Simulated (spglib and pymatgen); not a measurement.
# LaNbO₄: one structure

```
CELL_PARAMETERS angstrom
     -2.71015     2.71015     5.80291
      2.71015    -2.71015     5.80291
      2.71015     2.71015    -5.80291
ATOMIC_POSITIONS crystal
  La 0.00000 0.00000 0.00000
  La 0.75000 0.25000 0.50000
  Nb 0.50000 0.50000 0.00000
  Nb 0.25000 0.75000 0.50000
  O  0.65626 0.57728 0.40866
  O  0.32728 0.41862 0.42102
  O  0.16862 0.24760 0.59134
  O  0.99760 0.90626 0.57898
  O  0.09374 0.67272 0.09134
  O  0.42272 0.83138 0.07898
  O  0.58138 0.00240 0.90866
  O  0.75240 0.34374 0.92102
```

Task: Give it as an XYZ file.

Result: 
```xyz
12
Lattice="-2.7102 2.7102 5.8029 2.7102 -2.7102 5.8029 2.7102 2.7102 -5.8029" Properties=species:S:1:pos:R:3 pbc="T T T"
La     0.0000     0.0000     0.0000
La     0.0000     2.7102     2.9015
Nb     0.0000     0.0000     5.8029
Nb     2.7102     0.0000     2.9015
O      0.8935     1.3216     4.7867
O      1.3886     0.8935     1.8853
O      1.8167     1.3886    -1.0162
O      1.3216     1.8167     7.6882
O      1.8167    -1.3216     3.9177
O      1.3216    -0.8935     6.8191
O      0.8935     4.0317    -1.8853
O      1.3886     3.6036     1.0162
```

Coordinates from mp-5295 of the Materials Project (computed, not measured). By spglib and pymatgen, symprec 0.01 Å.
